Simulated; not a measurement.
Relaxed candidate structures of RbBr:

A. Pm-3m (No. 221), cP2, CsCl type; a = b = c = 4.0728 Å, α = β = γ = 90.00°; Rb 1a (0.000, 0.000, 0.000); Br 1b (0.500, 0.500, 0.500)

B. F-43m (No. 216), cF8, zinc blende type; a = b = c = 7.640 Å, α = β = γ = 90.00°; Br 4c (0.250, 0.250, 0.250); Rb 4a (0.000, 0.000, 0.000)

C. Fm-3m (No. 225), cF8, rock salt type; a = b = c = 6.8433 Å, α = β = γ = 90.00°; Rb 4a (0.000, 0.000, 0.000); Br 4b (0.500, 0.500, 0.500)

Question: Order them by energy per atom (lowest first) at the level PBEsol (plane waves to 420 eV, PAW, scalar-relativistic).

Answer: C (reference, the lowest among the structures calculated here), A (+27 meV/atom), B (+113 meV/atom)

Question: Give each candidate's band gap.

Answer: No candidate is metallic. A: 4.04 eV (no spin-orbit coupling); B: 4.16 eV (no spin-orbit coupling); C: 4.22 eV (no spin-orbit coupling).

Each run could gain symmetry but not lose that of its start, so entries can be saddle points. From databases, or of a type measured for this composition: Fm-3m, cF8, rock salt type; the others are generated cells (placed on structure types, drawn at random, substituted or restacked) that were not matched to a known phase here. Energies are at zero temperature and pressure, without zero-point motion. All three runs use an 8×8×8 Gamma-centred k-mesh on the two-atom primitive cell. No spin polarisation in the result.
